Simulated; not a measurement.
# Data sheet: Ba2HfO4 (DFT)

Ba₂HfO₄:
```yaml
crystal:
  lattice:
    - [-2.07339, 2.07339, 6.66705]
    - [2.07339, -2.07339, 6.66705]
    - [2.07339, 2.07339, -6.66705]
  atoms:
    - { symbol: Ba, position: [0.35264, 0.35264, 0.00000] }
    - { symbol: Ba, position: [0.64736, 0.64736, 0.00000] }
    - { symbol: Hf, position: [0.00000, 0.00000, 0.00000] }
    - { symbol: O, position: [0.50000, 0.00000, 0.50000] }
    - { symbol: O, position: [0.00000, 0.50000, 0.50000] }
    - { symbol: O, position: [0.15739, 0.15739, 0.00000] }
    - { symbol: O, position: [0.84261, 0.84261, 0.00000] }
```

Space group I4/mmm (No. 139); conventional cell a = b = 4.1468 Å, c = 13.3341 Å, α = β = γ = 90.00°.

Method: DFT-PBEsol with PAW potentials. Structure relaxed to zero pressure with the same functional. Other levels are named where they apply.

### Cell and energy

```json
{
  "volume_per_atom": "16.38 Å³",
  "density": "7.49 g/cm³",
  "Formation energy from the elements (no fitted shifts)": "-3.18 eV/atom"
}
```

### Electronic structure

```json
{
 "band_gap": "3.36 eV (indirect)",
 "valence_band_maximum": "on the S0–Γ line, 53 % of the way from S0 (k = -0.130, 0.130, 0.130 in fractions of the reciprocal vectors)",
 "conduction_band_minimum": "at M",
 "smallest_direct_gap_on_the_standard_path": "3.54 eV",
 "electron_effective_mass": "0.47, 0.47, 0.71 mₑ (principal values)",
 "Electron effective mass with spin–orbit coupling": "0.46, 0.46, 0.76 mₑ (principal values)",
 "HSE06 gap on the PBEsol cell": "4.88 eV",
 "Gap with spin–orbit coupling": "3.35 eV"
}
```

### Mechanics

```json
{
 "Bulk modulus (Birch–Murnaghan fit)": "119 GPa",
 "Pressure derivative B′": "5.2",
 "Elastic constants (relaxed ions, GPa)": "C11 = 245, C12 = 57.7, C13 = 70.0, C33 = 206, C44 = 45.0, C66 = 63.8",
 "mechanical_stability": "stable (all eigenvalues of C positive)",
 "hill_bulk_and_shear_moduli": "121 and 61.6 GPa",
 "Young's modulus": "158 GPa",
 "Poisson's ratio": "0.28",
 "debye_temperature_from_the_elastic_constants": "375 K"
}
```

### Dielectric response

```json
{
 "Electronic dielectric constant ε∞ (DFPT)": "4.43 (xx = yy), 4.56 (zz)",
 "Born charges (a third of the trace)": "Ba +2.71, Hf +5.48, O -2.79 to -2.67 e"
}
```

The first step of the workflow began from a Materials Project structure, measured or hypothetical; the Crystallography Open Database copy checked does not list it. Whether it is the stable phase at ambient conditions was not checked. The cell was relaxed with PBEsol under the symmetry of its start; its stability against distortions is not shown here. No spin polarisation was allowed. The references are the lowest solids computed at this level, not always the standard phases (solids in place of the gases). Scalar-relativistic: spin–orbit coupling is off unless named, which matters more the heavier the elements.

Potentials: the later of the program's two PAW sets.
